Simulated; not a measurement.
K₂NaCuF₆:
```xyz
10
Lattice="0.0000 4.0934 4.0934 4.0934 0.0000 4.0934 4.0934 4.0934 0.0000" Properties=species:S:1:pos:R:3 pbc="T T T"
K      2.0467     2.0467     2.0467
K      6.1402     6.1402     6.1402
Na     4.0934     4.0934     4.0934
Cu     0.0000     0.0000     0.0000
F      4.0934     6.2997     4.0934
F      4.0934     1.8872     4.0934
F      1.8872     4.0934     4.0934
F      6.2997     4.0934     4.0934
F      4.0934     4.0934     6.2997
F      4.0934     4.0934     1.8872
```
The run started spin-polarised and ended ferromagnetic, with 2 μB per cell.

Relaxed with r²SCAN. Special points in fractions of this cell's reciprocal vectors: Γ (0.000, 0.000, 0.000); X (0.500, 0.000, 0.500); U (0.625, 0.250, 0.625); K (0.375, 0.375, 0.750); L (0.500, 0.500, 0.500); W (0.500, 0.250, 0.750).

Problem. List the band energies nearest the valence-band maximum at these points for the unnamed program at the r²SCAN level (PAW).

Solution. In eV from the valence-band maximum; about four levels below and three above (degenerate sets whole), none deeper than 8.9 eV; points with the same levels are listed once.

```csv
k,below,above
Γ ↑,-0.68 -0.68 -0.68 0.00 0.00,7.43 10.30 10.30
X ↑,-1.01 -1.01 -0.70 -0.49 0.00,10.07 10.48 11.06
U ↑,-0.98 -0.79 -0.35 -0.03,10.41 10.49 10.72
L ↑,-0.99 -0.99 -0.85 -0.06 -0.06,9.59 9.83 11.44 11.44
W ↑,-0.87 -0.87 -0.34 -0.05,10.69 10.72 10.72
Γ ↓,-0.82 -0.82 -0.82 -0.54 -0.54 -0.54,2.40 2.40 7.52
X ↓,-0.98 -0.98 -0.63 -0.63 -0.55,2.03 2.40 10.11
U ↓,-0.87 -0.66 -0.65 -0.64,2.12 2.36 10.45
L ↓,-0.81 -0.81 -0.77 -0.77 -0.70,2.32 2.32 9.74
W ↓,-0.79 -0.79 -0.70 -0.70 -0.64,2.13 2.35 10.77 10.77
```

Space group Fm-3m. The first step of the workflow began from a Materials Project structure, measured or hypothetical; the Crystallography Open Database copy checked does not list it. Its standing as an ambient phase is unchecked. Symmetry was held in the r²SCAN relaxation; its stability against distortions is not shown here. Magnetic state: ferromagnetic, chosen from 3 collinear starts compared on coarse meshes (the two antiferromagnetic ones came out marginally lower, which was counted as a tie and went to the first start), not a proven ground state. Other orbital occupations within this spin state were not tried. No Hubbard U is applied.

Potentials: the later of the program's two PAW sets.
